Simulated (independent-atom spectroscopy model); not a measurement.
X-ray fluorescence of Nd₂Mn₃Sb₃O₁₄

Material: Nd₂Mn₃Sb₃O₁₄, density 6.119 g/cm³ (from a DFT-relaxed cell). Calculated with the Sherman equation for a thick sample under monochromatic light: primary fluorescence only, ideal detector. Only a fixed set of main lines is modelled (Kα, Kβ; from Sc Lℓ, Lη, Lα, Lβ1-4,6,15, Lγ1-3; from Gd Mα and Mβ, which are rough), and Siegbahn partners within 80 eV are merged at their weighted mean. Lines under 1 keV or 0.3 % are left out.

Conditions: 20.216 keV photons, incidence 45°, take-off 45° from the surface.

```
energy (keV)  assignment  relative intensity  depth (μm)
       3.188       Sb Lℓ                0.46         2.0
       3.604    Sb Lα1,2                16.5         2.7
       3.844      Sb Lβ1                10.0         3.1
       3.915    Sb Lβ3,4                 8.4         3.3
       4.101   Sb Lβ2,15                 2.8         3.7
       4.349      Sb Lγ1                 1.0         2.5
       4.600    Sb Lγ2,3                 1.2         2.4
       4.633       Nd Lℓ                 1.2         2.4
       5.146       Nd Lη                0.57         2.8
       5.228    Nd Lα1,2                36.4         2.9
       5.722      Nd Lβ1                27.0         3.6
       5.723      Nd Lβ4                 5.8         3.6
       5.829      Nd Lβ3                 9.1         3.8
       5.893      Nd Lβ6                0.44         3.9
       5.895    Mn Kα1,2               100.0         3.9
       6.090   Nd Lβ2,15                 8.6         4.2
       6.490    Mn Kβ1,3                12.7         3.7
       6.604      Nd Lγ1                 4.0         3.2
       6.894    Nd Lγ2,3                 3.0         3.2
```

The depth is the 1/e sampling depth of each line in this geometry.

No peak is listed for O: its lines are not excited, lie outside the range or fall under the cut.
